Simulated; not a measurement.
**MoPt2-type RaAl2**

Computed with an electronic-structure code (plane waves, PAW, 600 eV cutoff): PBEsol, scalar-relativistic, no spin polarisation, Γ-centred 10×10×10 mesh, 0.05 eV Gaussian smearing. The datasets are the program's generated set soft_2.

Space group Immm (No. 71). a = 3.550 Å, b = 5.381 Å, c = 9.441 Å, α = 90.00°, β = 90.00°, γ = 90.00°
```tsv
atom	site	symmetry	x	y	z
Ra	2a	mmm	0.0000	0.0000	0.0000
Al	4i	mm2	0.0000	0.0000	0.6487
```

This is a trial structure made by placing the elements on a prototype's sites, so it needn't be the stable form.

The cell above was scaled in volume, and shape and atoms were relaxed at each volume within its symmetry. Energies are counted from the cell above.

The cell is relaxed to zero pressure at this level.

```
V (Å³/atom)  ΔE (meV/atom)  P (GPa)
      28.86            3.5     0.98
      29.46            0.8     0.46
      30.06            0.0    -0.03
      30.66            0.9    -0.46
      31.26              ?        ?
```

**Question.** Fill in the withheld row.

**Answer.** ΔE (meV/atom): 3.3, P (GPa): -0.85.

**Question.** What do the points give for the equilibrium volume, the bulk modulus and its pressure derivative (third-order Birch–Murnaghan)?

**Answer.** V0 = 30.05 Å³/atom, B0 = 23 GPa, B0′ isn't fixed: the energies give 3.1, and a fit of the pressures differs by over 0.35.

B0·V0 = 22.6 GPa × 30.05 Å³ = 4.24 eV/atom sets the scale: near the minimum ΔE ≈ ½ B0 V0 x², with x = V/V0 − 1, and a pressure of 0.23 GPa squeezes the volume by about 1 %. At the ends of the curve: x = −4.0 % predicts 3.3 meV/atom and the run gives 3.5; x = +4.0 % predicts 3.5 meV/atom and the run gives 3.3. The curve is steeper than the parabola on the compressed side and flatter on the expanded side: the bulk modulus rises with pressure.

Scalar-relativistic only: spin–orbit splittings of the heavy atoms' levels are missing. The run is a metal.

Wall-clock times with 3 atoms in the input, where recorded: PBEsol fixed-volume relaxation (4 runs), 27 to 30 s each; PBEsol single point, 30 s. They ran on 4 threads (processor not recorded). The times give a sense of scale, and aren't a controlled comparison. The program was a development build.
